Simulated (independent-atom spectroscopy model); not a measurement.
# X-ray reflectivity of Rh / Si

Model calculation of the specular X-ray reflectivity by Parratt recursion with Névot-Croce roughness and Henke factors; no beam divergence or background; θ is the grazing angle of incidence, not 2θ. Photon energy 6930.3 eV; layers from the top.

| layer | density (g/cm³) | thickness (nm) | roughness of its top (nm) |
| --- | --- | --- | --- |
| Rh | 11.67 | 34.2 | 0.35 |
| Si | 2.33 | substrate | 0.86 |

| θ (°) | log₁₀ R |
| --- | --- |
| 0.08 | -0.01 |
| 0.11 | -0.02 |
| 0.14 | -0.02 |
| 0.17 | -0.03 |
| 0.2 | -0.04 |
| 0.23 | -0.04 |
| 0.26 | -0.05 |
| 0.29 | -0.06 |
| 0.32 | -0.07 |
| 0.35 | -0.08 |
| 0.38 | -0.09 |
| 0.41 | -0.11 |
| 0.44 | -0.13 |
| 0.47 | -0.16 |
| 0.5 | -0.21 |
| 0.53 | -0.33 |
| 0.56 | -0.56 |
| 0.59 | -0.75 |
| 0.62 | -1.04 |
| 0.65 | -1.02 |
| 0.68 | -1.26 |
| 0.71 | -1.51 |
| 0.74 | -1.36 |
| 0.77 | -1.49 |
| 0.8 | -1.88 |
| 0.83 | -1.80 |
| 0.86 | -1.67 |
| 0.89 | -1.87 |
| 0.92 | -2.26 |
| 0.95 | -2.10 |
| 0.98 | -1.96 |
| 1.01 | -2.13 |
| 1.04 | -2.51 |
| 1.07 | -2.44 |
| 1.1 | -2.24 |
| 1.13 | -2.31 |
| 1.16 | -2.64 |
| 1.19 | -2.79 |
| 1.22 | -2.55 |
| 1.25 | -2.50 |

The reflectivity stays below one half from 0.53° on. Away from its ends the grid shows 5 minima deeper than 0.02 in log₁₀ R, and log₁₀ R is -2.5 at 1.25°.
